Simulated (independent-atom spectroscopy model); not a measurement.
## Electron backscattering and penetration of Ce₂Pd₃Rh₃

Material: Ce₂Pd₃Rh₃, density 10.738 g/cm³ (from a DFT-relaxed cell). Monte Carlo simulation with 6000 electron tracks, free-atom Dirac elastic cross sections and the Joy-Luo stopping power; no straggling, secondaries or channelling.

Beam tilt 45° from the normal.

```csv
beam (keV),backscatter coefficient,mean exit energy / beam energy,depth holding 99 % of tracks (nm),median deposition depth (nm),radius holding 90 % of exits (nm)
10,0.49,0.77,280,75,160
20,0.49,0.78,830,230,460
50,0.51,0.79,3800,1000,2100
```

Run: 2.2 s of CPU time on 1 thread of Intel(R) Xeon(R) Processor @ 2.60GHz (shared host), peak memory 0.87 GiB.
